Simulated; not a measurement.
Simulated powder pattern, neutron, λ = 1.5401 Å (kinematic, ideal powder, no thermal factors, coherent scattering alone; the 30 strongest lines at most, above 1 %, up to 2θ = 90°):

```
2θ (°)  d (Å)  I/Imax (%)
------  -----  ----------
13.65   6.481          74
27.49   3.240         1.1
30.75   2.904         100
39.22   2.294          91
48.47   1.876          64
50.60   1.802          38
50.69   1.799          59
56.63   1.623         1.8
56.75   1.620         5.8
58.51   1.576          33
64.05   1.452          41
64.16   1.450          27
65.87   1.416         1.1
72.75   1.298          34
72.89   1.296          11
77.81   1.226          22
79.32   1.207          43
84.23   1.148          58
84.33   1.147          19
```

The pattern belongs to a structure relaxed with DFT-PBE with PAW potentials.

### Question
Which compound is it?
A) NaCl, rock salt
B) PtSe2, CdI2 type
C) Li2Se, anti-fluorite
D) MgO, rock salt

### Answer
B, PtSe2, CdI2 type

### Question
Give the lattice parameters.

### Answer
a = 3.752 Å, c = 6.481 Å.

Space group P-3m1 (CdI2 type). The cell was relaxed with PBE under the symmetry of its start. The run is not spin-polarised. The volume lies over 15 % above that of the usual cell of this phase: another minimum, or an error of the functional. A crystal of weakly bound layers computed without a dispersion correction: the cell and the soft elastic constants depend strongly on that. Scalar-relativistic: spin–orbit coupling is off unless named, which matters more the heavier the elements.

Potentials: the later of the program's two PAW sets.
